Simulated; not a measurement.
**Screening candidate structures of TaP2**

Theory: DFT PBE, scalar-relativistic, plane waves, PAW. Each cell gets a short relaxation within its symmetry: 420 eV, a coarse mesh through Γ, smearing of 0.2 eV, at most 16 steps to 0.08 eV/Å and 0.8 GPa. No spin polarisation. Energies are free energies per atom, good to about 0.1 eV/atom between metallic cells, end volumes are rough, and groups of ends are read at 0.1 Å.

The candidates are structure types from databases with the species swapped, cells proposed by chemical analogy and random cells on Wyckoff sites, with guessed sizes.

| # | made from | sites | V start (Å³/atom) |
| --- | --- | --- | --- |
| 1 | Pd2N cell (Pnnm) | Ta 2a; P 4g | 15.3 |
| 2 | random sites (P4_2/nnm) | Ta 2a; P 4f | 19.0 |
| 3 | random sites (Fm-3m) | Ta 4b; P 8c | 19.6 |
| 4 | TaS2 cell (P6_3/mmc) | Ta 2b; P 4f | 17.0 |
| 5 | MgI2 cell (P-3m1) | Ta 1a; P 2d | 18.0 |
| 6 | Sr2Sb cell (I4/mmm) | Ta 4e; P 4c, 4e | 22.7 |
| 7 | random sites (P6_3/mmc) | Ta 2b; P 2d, 2a | 19.8 |
| 8 | BiAu2 cell (Fd-3m) | Ta 8b; P 16c | 16.6 |
| 9 | random sites (P3m1) | Ta 1a; P 1c, 1b | 22.8 |
| 10 | proposed by analogy (Pnnm) | Ta 2a; P 4g | 16.4 |
| 11 | proposed by analogy (P6_222) | Ta 3d; P 6j | 16.2 |
| 12 | random sites (P6/mmm) | Ta 1b; P 2c | 19.7 |
| 13 | TiSi2 cell (Fddd) | Ta 8b; P 16f | 17.8 |
| 14 | random sites (P4mm) | Ta 1a; P 2c | 18.7 |
| 15 | BaSn2 cell (P-3m1) | Ta 1b; P 2d | 21.1 |
| 16 | random sites (P4mm) | Ta 1b; P 1a, 1a | 19.1 |
| 17 | random sites (P6/mmm) | Ta 2e; P 1b, 2c, 1a | 18.5 |
| 18 | proposed by analogy (Cmc2_1) | Ta 4a; P 4a, 4a | 16.2 |
| 19 | random sites (Fm-3m) | Ta 4a; P 8c | 19.2 |
| 20 | random sites (I4/mmm) | Ta 2a; P 4c | 19.5 |
| 21 | random sites (P4/mmm) | Ta 1c; P 2g | 22.5 |
| 22 | Hg2Rh cell (P4/mmm) | Ta 1a; P 2e | 18.0 |
| 23 | DyAg2 cell (I4/mmm) | Ta 2a; P 4e | 17.7 |
| 24 | proposed by analogy (Pnma) | Ta 4c; P 4c, 4c | 16.4 |
| 25 | NdCo2 cell (I4_1/amd) | Ta 4a; P 8d | 18.7 |
| 26 | random sites (Pmmm) | Ta 1g; P 2r | 23.1 |
| 27 | proposed by analogy (C2/m) | Ta 4i; P 4i, 4i | 16.2 |
| 28 | Fe2Si cell (P-3m1) | Ta 2d; P 1a, 1b, 2d | 18.1 |
| 29 | YbSi2 cell (P6/mmm) | Ta 1a; P 2d | 20.9 |
| 30 | proposed by analogy (I4/mcm) | Ta 4a; P 8h | 16.7 |
| 31 | FeSi2 cell (P4/mmm) | Ta 1a; P 2h | 16.8 |
| 32 | random sites (Cmmm) | Ta 2d; P 4j | 22.1 |

Problem. What does the screen give?

Solution. The lowest end has space group C2/m (No. 12) and 16.0 Å³/atom; only candidate 27 reaches it. The lowest start before relaxing, candidate 27, is that one. 1 other end lies within 0.1 eV/atom of it, so the top isn't resolved yet.

| # | E start (eV/atom) | E end (eV/atom) | end group | V end (Å³/atom) | finished | same end as |
| --- | --- | --- | --- | --- | --- | --- |
| 27 | 0.01 | 0.00 | C2/m | 16.0 | yes | - |
| 18 | 0.11 | 0.08 | Cmc2_1 | 16.1 | yes | - |
| 30 | 0.49 | 0.17 | I4/mcm | 15.7 | yes | - |
| 23 | 0.53 | 0.20 | I4/mmm | 14.4 | yes | - |
| 24 | 0.51 | 0.21 | Pnma | 15.1 | yes | - |
| 6 | 1.45 | 0.27 | I4/mmm | 15.0 | yes | - |
| 31 | 0.59 | 0.29 | P4/mmm | 16.4 | yes | - |
| 16 | 1.33 | 0.30 | P4/mmm | 16.5 | yes | 31 |
| 21 | 1.85 | 0.30 | P4/mmm | 16.6 | yes | 31 |
| 13 | 0.64 | 0.31 | Fddd | 14.4 | yes | - |
| 11 | 0.45 | 0.35 | P6_222 | 14.5 | yes | - |
| 5 | 0.83 | 0.40 | P-3m1 | 16.1 | yes | - |
| 15 | 1.70 | 0.41 | P-3m1 | 16.1 | yes | 5 |
| 4 | 0.87 | 0.47 | P6_3/mmc | 15.2 | yes | - |
| 10 | 0.64 | 0.50 | Pnnm | 18.2 | yes | - |
| 1 | 1.41 | 0.61 | Pnnm | 19.5 | yes | - |
| 28 | 0.96 | 0.66 | P-3m1 | 15.1 | yes | - |
| 9 | 1.37 | 0.67 | P-6m2 | 16.2 | yes | - |
| 22 | 0.85 | 0.70 | P4/mmm | 17.3 | yes | - |
| 19 | 0.72 | 0.70 | Fm-3m | 18.4 | yes | - |
| 3 | 0.73 | 0.70 | Fm-3m | 18.4 | yes | 19 |
| 14 | 1.05 | 0.83 | P4mm | 18.5 | yes | - |
| 32 | 2.59 | 0.84 | P6/mmm | 16.1 | yes | - |
| 7 | 4.93 | 0.84 | P6_3/mmc | 24.5 | yes | - |
| 29 | 1.89 | 0.95 | P6/mmm | 14.8 | yes | - |
| 12 | 1.50 | 0.95 | P6/mmm | 14.8 | yes | 29 |
| 25 | 1.47 | 1.13 | Fd-3m | 14.6 | yes | - |
| 8 | 1.24 | 1.13 | Fd-3m | 14.6 | yes | 25 |
| 2 | 1.76 | 1.17 | P4_2/nnm | 23.9 | yes | - |
| 20 | 1.28 | 1.26 | I4/mmm | 19.1 | yes | - |
| 26 | 4.53 | 1.30 | Pmmm | 17.2 | stopped early | - |
| 17 | 7.63 | 2.17 | P6/mmm | 23.0 | yes | - |

Energies count from the lowest end; groups are read at 0.1 Å. Cells stopped early, at the step cap or the time limit, are upper bounds. Ends are matched loosely, so a merged end can be a slightly distorted copy, and ends listed apart can be strained forms of one structure.

These runs have no spin–orbit coupling, which can matter for Ta. The runs shown took about 10 CPU minutes on Intel(R) Xeon(R) Processor @ 2.70GHz, a shared host. Some candidate types were left out of the draw beforehand, so a known form may be missing.
